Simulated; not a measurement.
**Question.** Monolayer Cu (buckled honeycomb, P-3m1 in the vacuum cell, 2 atoms) is relaxed with plane-wave PAW r²SCAN+D4. What in-plane lattice and thickness result?

**Answer.** a = 2.452 Å; 2.08 Å between the outermost nuclei.

Electronic character: metallic. Work function: 4.91 eV.

The layer was typed in or built on a layer type; whether it exists free-standing was not checked. The r²SCAN+D4 relaxation kept the symmetry of its start; whether a distortion lowers the energy is not shown. No spin polarisation was allowed. The pairwise dispersion correction was not fitted to metals.

Potentials: the later of the program's two PAW sets.
